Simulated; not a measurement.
TiSe$_{2}$ (CdI2 type)

```
CELL_PARAMETERS angstrom
      6.96207     0.00000     0.00000
     -1.74052     3.01467     0.00000
      0.00000     0.00000     5.87186
ATOMIC_POSITIONS crystal
  Ti 0.00000 0.00000 0.00000
  Ti 0.50000 0.00000 0.00000
  Se 0.33333 0.33333 0.26465
  Se 0.83333 0.33333 0.26465
  Se 0.16667 0.66667 0.73535
  Se 0.66667 0.66667 0.73535
```

In this cell atom 1 (Ti, nearest neighbour Se at 2.540 Å; its periodic images, 3.5 Å or more away, move with it) is moved by s along Cartesian x, unit vector (1.000, 0.000, 0.000); all other atoms and the cell stay fixed.

All values below come from PBE-D3(BJ) (plane waves to 420 eV, PAW, scalar-relativistic). k mesh 6×12×7 (Γ-centred), Fermi-Dirac smearing 0.05 eV. Energies are smeared free energies. With partly filled bands, energies and forces of such displacements shift with the k mesh and the smearing. TiSe2 is run without spin polarisation. TiSe2 was relaxed with its symmetry unable to fall. The zero of ΔE is the undisplaced structure. The last digit holds for this mesh only.

```csv
s (Å),ΔE (meV/cell)
-0.250,withheld
-0.200,155.1
-0.150,85.7
-0.100,37.6
-0.050,9.3
0.000,0.0
0.050,9.3
0.100,37.6
0.150,85.7
0.200,155.1
0.250,withheld
```

Task: Fit an even polynomial form (powers 2, 4) to the given rows and predict ΔE at s = -0.250.

Result: Least squares on the 9 given rows: ΔE = (3720)·s² + (3930)·s⁴, in meV/cell with s in Å; root-mean-square residual 0.01 meV/cell. At -0.250 the fit gives 247.9 meV/cell; the calculation gives 247.6 meV/cell, so the extrapolation is off by 0.3 (+0.1 %). The quadratic term alone would give 232.5 meV/cell.

(For displaced atoms, the force is minus the slope of the energy, and its curvature is a force constant, which sets phonon frequencies.)
